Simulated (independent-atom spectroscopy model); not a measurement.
Calculated thin-foil intensities (RBEB ionisation, xraylib yields and rates) for an ideal detector. Only a fixed set of main lines is modelled (Kα, Kβ; from Sc Lℓ, Lη, Lα, Lβ1-4,6,15, Lγ1-3; from Gd Mα and Mβ, which are rough), and Siegbahn partners within 80 eV are merged at their weighted mean. Lines under 0.5 % are left out. Conditions: 200 keV beam, spectrum up to 40 keV.

Question: Every element of the compound shows at least one peak. Which elements are present, and in what ratio?

| energy (keV) | relative intensity |
| --- | --- |
| 0.556 | 4.7 |
| 0.568 | 1.4 |
| 0.637 | 34.9 |
| 0.648 | 10.8 |
| 0.720 | 2.1 |
| 2.307 | 100.0 |
| 2.464 | 6.2 |
| 2.622 | 51.5 |
| 2.816 | 4.2 |
| 3.188 | 2.1 |
| 3.437 | 0.71 |
| 3.604 | 57.2 |
| 3.844 | 25.0 |
| 3.915 | 9.6 |
| 4.101 | 7.2 |
| 4.349 | 3.2 |
| 4.600 | 1.9 |
| 5.895 | 55.2 |
| 6.490 | 7.4 |
| 26.111 | 5.0 |
| 26.359 | 9.3 |
| 29.710 | 2.6 |
| 30.393 | 0.51 |

In this model the signal per atom, relative to the largest, is 0.966 for the peak at 5.895, 0.875 for the peak at 2.307, 0.900 for the peak at 2.622, 1.00 for the peak at 3.604.

Answer: MnSbS₂Cl. Assignments: 0.556 Mn Lℓ, 0.568 Mn Lη, 0.637 Mn Lα1,2, 0.648 Mn Lβ1, 0.720 Mn Lβ3,4, 2.307 S Kα1,2, 2.464 S Kβ1,3, 2.622 Cl Kα1,2, 2.816 Cl Kβ1,3, 3.188 Sb Lℓ, 3.437 Sb Lη, 3.604 Sb Lα1,2, 3.844 Sb Lβ1, 3.915 Sb Lβ3,4, 4.101 Sb Lβ2,15, 4.349 Sb Lγ1, 4.600 Sb Lγ2,3, 5.895 Mn Kα1,2, 6.490 Mn Kβ1,3, 26.111 Sb Kα2, 26.359 Sb Kα1, 29.710 Sb Kβ1,3, 30.393 Sb Kβ2. Intensity over signal per atom gives Mn 55.2/0.966 ≈ 57, S 100.0/0.875 ≈ 110, Cl 51.5/0.900 ≈ 57, Sb 57.2/1.00 ≈ 57, in the ratio 1 : 2 : 1 : 1.
